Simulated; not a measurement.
**LiGe₄N₃: a bulk modulus from differences**

It was reached by relaxing an invented guess, and it needn't be the stable form of this composition.

Theory: DFT PBE, scalar-relativistic, plane waves, PAW. Plane waves to 420 eV, a 6×10×4 mesh through Γ for the 8-atom cell and 0.10 eV Gaussian smearing; no spin polarisation.

```xyz
8
Lattice="5.0932 0.0000 0.0000 0.0000 3.0890 0.0000 -1.7448 0.0000 7.4646" Properties=species:S:1:pos:R:3 pbc="T T T"
Li    0.9790    0.0000    4.1221
Ge    3.7411    0.0000    5.6264
Ge    0.6636    1.5445    1.1903
Ge    1.3746    1.5445    6.4893
Ge    3.1318    0.0000    2.3490
N     2.5789    1.5445    1.0566
N     3.3403    1.5445    6.9141
N     0.0472    0.0000    2.1106
```

The cell was set to several volumes, with shape and atoms relaxed at each where symmetry leaves them free. Pressure is positive in compression, and energies count from the lowest row. No row has a gap on its mesh.

```tsv
row	V (Å³/atom)	P (GPa)	ΔE (meV/atom)
1	12.919	9.80	46.1
2	13.359	6.52	23.8
3	13.799	?	?
4	14.240	1.73	2.2
5	14.680	0.01	0.0
6	15.121	-1.29	1.8
7	15.561	-2.21	6.5
```

Question: Find B = −V·ΔP/ΔV from rows 4 and 6 and from rows 1 and 2, and from the two its slope B′ and its value B0 at zero pressure.

Answer: Rows 4 and 6 give −(14.240 + 15.121)/2 × (-1.29 − (1.73))/(15.121 − 14.240) = 50.3 GPa at a mean pressure of 0.22 GPa. Rows 1 and 2 give −(12.919 + 13.359)/2 × (6.52 − (9.80))/(13.359 − 12.919) = 97.9 GPa at a mean pressure of 8.16 GPa. So B′ = (97.9 − 50.3)/(8.16 − (0.22)) = 5.99 and B0 = 50.3 − 5.99 × (0.22) = 49.0 GPa. A third-order Birch–Murnaghan fit to all the energies gives B0 = 48.2 GPa and B′ = 7.5.

Question: Estimate the pressure and energy of row 3.

Answer: From row 5, V0 = 14.680 × (1 + (0.01)/49.0) = 14.683 Å³/atom. Murnaghan's form P = (B0/B′)·[(V0/V)^B′ − 1] gives (49.0/5.99) × [(14.683/13.799)^5.99 − 1] = 3.69 GPa; the computed pressure is 3.87 GPa, so the estimate is off by -0.18 GPa. The work of compression from row 4, with the mean of the two pressures, gives ΔE = 2.2 + (3.69 + 1.73)/2 × (14.240 − 13.799)/160.2 × 1000 = 9.7 meV/atom (1 eV/Å³ = 160.2 GPa); the computed value is 9.8 meV/atom.

The zero gap may come from the functional, which often closes small gaps. All volumes keep the k mesh of the relaxed cell. A later test with randomly moved atoms came back to the same energy, though modes that don't fit the test's cell weren't probed.

Time and hardware: 8 of the runs behind this (inputs of 8 atoms; 1 unconverged or failed) lasted 78 s to 6.3 min of wall time each (median 4.1 min), on one thread of Intel Xeon at 2.7 GHz. For example: PBE cell relaxation, 3 min; PBE fixed-volume relaxation (6 runs), 3.6 to 6.3 min each. Launch command: `dft run input.yaml --threads 1 --pin off --max-ram 2560MiB --backend cpu --events-out ev --progress --plain --runs-dir out`. This isn't a like-for-like benchmark. The hosts were shared, so the times are rough. The program was a development build.
